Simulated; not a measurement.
**LaMg: settings compared**

input.yaml:

```yaml
crystal:
  lattice:
    - [3.952732, 0.0, 0.0]
    - [0.0, 3.952732, 0.0]
    - [0.0, 0.0, 3.952732]
  atoms:
    - { symbol: La, position: [0.0, 0.0, 0.0] }
    - { symbol: Mg, position: [0.5, 0.5, 0.5] }
  symmetry: { tolerance: 0.0003 }
kpoints:
  mp_grid: { grid: [5, 5, 5], shift: [0, 0, 0] }
magnetization:
  spin_polarized: false
scf:
  occupations: { method: fermi_dirac }
hamiltonian:
  pseudopotentials: { kind: paw }
  xc: r2scan
basis:
  ecutwfc: 500
output:
  forces: true
  stress: true
  eigenvalues: true
```

Run with:

```bash
dft run input.yaml --threads 1 --pin off --max-ram 2560MiB --backend cpu --events-out ev --progress --plain --runs-dir out
```

Origin of the cell: a known structure type with other elements, at an estimated volume, so it need not be a known compound.

The smearing width isn't typed, so it takes its default of 0.1 eV.

Output of this run (shortened):

```
Pseudopotentials: kind: paw
Pseudopotential: La, paw, valence charge 11, recommended cutoff 500 eV (meta_gga), La.paw
Pseudopotential: Mg, paw, valence charge 10, recommended cutoff 500 eV (meta_gga), Mg.paw
Functional definition: r2SCAN
  exchange = r2scan_x(k0 = k0, k1 = k1, a1 = a1)
  correlation = r2scan_c
Crystal: 2 atoms, lattice volume = 61.758 Å³
Basis set: ecut = 500 eV, 1551 PW (Γ), exchange–correlation on 120×120×120 points (64 copies of the dense FFT grid, shifted against one another)
Bands: 15, of which v1, the nominal top of the filled ones, is band 11 counted from 1 (10 counted from 0)
Symmetry: 48 space group operations
Space group: Pm-3m (ITA 221), of the structure as read, at distance tolerance 1.2e-3 Å
[… 7 lines left out …]
Initial density: superposition of atomic densities (neutral atoms: chi_scale 0, normalization atom), corrected by the library's trained network
Functional: x = r2scan, c = r2scan; τ floored in thin density (d = 2e-4 eV/Å³)
SCF iter   1: F=—  HF=-8191.319624 eV  Δρ=7.46e-3  dr2=3.87e-2  dr2_τ=2.06e-3
SCF iter   2: F=—  HF=-8191.379451 eV  Δρ=4.07e-3  dr2=1.61e-2  dr2_τ=2.64e-4
SCF iter   3: F=—  HF=-8191.378459 eV  Δρ=1.07e-3  dr2=1.36e-3  dr2_τ=3.28e-5
SCF iter   4: F=—  HF=-8191.378814 eV  Δρ=3.60e-4  dr2=1.54e-4  dr2_τ=1.67e-6
SCF iter   5: F=—  HF=-8191.378857 eV  Δρ=9.23e-5  dr2=9.27e-6  dr2_τ=8.50e-8
SCF iter   6: F=—  HF=-8191.378858 eV  Δρ=2.50e-5  dr2=8.27e-7  dr2_τ=1.19e-8
SCF iter   7: F=-8191.378858 eV  HF=-8191.378858 eV  Δρ=1.01e-5  dr2=7.45e-8  dr2_τ=6.99e-10
SCF 1 converged in 7 iterations: F = -8191.378858 eV  dr2 = 7.45e-8
SCF converged after 7 iterations
Free energy (F): -8191.378858 eV
Harris-Foulkes:  -8191.378858 eV  (|F-HF|=1.91e-8)
Internal energy: -8191.316252 eV  (E = F + TS)
E sigma→0 (E₀):  -8191.347555 eV
Entropy (-TS):   -0.062606 eV (-31.303 meV/atom)
Fermi energy:    8.541770 eV
--- Per-component energies (eV) ---
  E_band       = -417.106884
  E_kinetic    = 265.724977
  E_local      = -2003.687919  (includes V_loc(G=0)·N_el)
  E_nonlocal   = 189.032063
  E_hartree    = 711.976549
  E_xc         = -157.876903
  E_vxc        = -197.826962  (∫ρ·V_xc dr)
  E_paw        = -5733.025141  (= ΣΔE_a)
  E_vpaw       = -104.999250  (= ΣTr[D̂ρ^β])
  E_aug_tail   = -0.000001  (compensation charges beyond the density's cutoff)
  E_vtau       = 10.699410  (kinetic-family band-sum trace: ∫τ·v_τ [+ j·A + Jᵃ·Aᵃ] dr)
  E_ewald      = -1463.502181
  E_core_change = 0.042304  (= ΣΔE_core)
  E_smearing   = -0.062606  (= −TS)
  Σ components = -8191.378858   (vs F -8191.378858, Δ=0.00e0)
--- Forces (eV/Å), atoms counted from 1 ---
  atom   1  La    -0.000000    -0.000000     0.000000
  atom   2  Mg     0.000000     0.000000     0.000000
  max |Σ_I F_I| component: 0.0 eV/Å
--- Stress (GPa, compression-positive) ---
        0.606458      -0.000000       0.000000
       -0.000000       0.606458       0.000000
        0.000000       0.000000       0.606458
  P = ⅓ Tr σ = 0.6065 GPa (6.065 kbar)
```

The same input was run again with these changes:

1. `scf.convergence.dr2_threshold` default → 1.0e-11; `hamiltonian.dispersion` default → d4; `basis.ecutwfc` 500 → "700 eV"
2. `scf.mixing.algorithm` default → anderson; `scf.mixing.beta` default → 0.9; `scf.mixing.ndim` default → 8
3. `basis.ecutrho_ratio` default → 12; `scf.initial_density.chi_scale` default → 0.1
4. `scf.convergence.dr2_threshold` default → 1.0e-05; `scf.mixing.preconditioner` default → resta

```csv
run,end,SCF iterations,P (GPa),max force component (eV/Å),gap on mesh (eV),moment (μB),ΔE(σ→0) (meV/atom)
base,converged,7,0.61,0.000,none,–,0
1,converged,10,0.24,0.000,none,–,–
2,converged,7,0.61,0.000,none,–,0.00
3,converged,7,0.61,0.000,none,–,-0.02
4,converged,6,0.61,0.000,none,–,0.00
```

Energies are compared only where functional, datasets, charge and starting cell are the same.

Caveats of the base run: no moments, though an odd count or open d shells may carry them; no spin-orbit coupling, though heavy elements are present; the k mesh is coarse if the cell is a metal.

Run 4: the SCF threshold is loose for forces.

The base run ran for 7.8 s on 1 thread of AMD EPYC 7571 (shared host), peak memory 0.47 GiB, from the program's own first density.
